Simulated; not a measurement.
**Alloying Cs with K**

These are results of DFT PBE, scalar-relativistic, plane waves, PAW, not measurements. (420 eV cutoff, 6×6×4 k-mesh, Gaussian smearing of 0.10 eV, no spin polarisation)

Reference structure (relaxed):

```
CELL_PARAMETERS angstrom
-6.15793 0.00000 -6.15793
0.00000 6.15793 6.15793
6.15793 6.15793 -6.15793
ATOMIC_POSITIONS crystal
Cs 0.66667 0.33333 0.16667
Cs 0.66667 0.33333 0.66667
Cs 0.00000 0.00000 0.00000
Cs 0.00000 0.00000 0.50000
Cs 0.33333 0.66667 0.33333
Cs 0.33333 0.66667 0.83333
```

K takes some of the 6 Cs sites (atoms counted from 1 in the order above); cell and atoms are relaxed within the symmetry of each ordered start. A cell counts as relaxed under 0.15 GPa, and some kept their start between the end members' lattices, so volumes are rough. The mixing energy is per mixed site over the two end members in this structure and cell, which needn't be the stable phases, so a gain doesn't show that the mixture is stable. These are small ordered cells, not random alloys.

End members: Cs at 116.75 Å³/atom and K at 73.38 Å³/atom.

Problem. Do Cs and K mix with a gain or a cost in energy here?

Solution. With a cost in all cells computed: 4.4 meV/site at x = 0.167 (sites 3), 4.1 meV/site at x = 0.333 (sites 2 5), 4.1 meV/site at x = 0.500 (sites 2 3 5), 10.1 meV/site at x = 0.500 (sites 3 4 6), 7.5 meV/site at x = 0.833 (sites 1 2 3 5 6).

Cost: 7 runs of about 15 core-minutes in all, on Arm Neoverse V2 (shared hosts).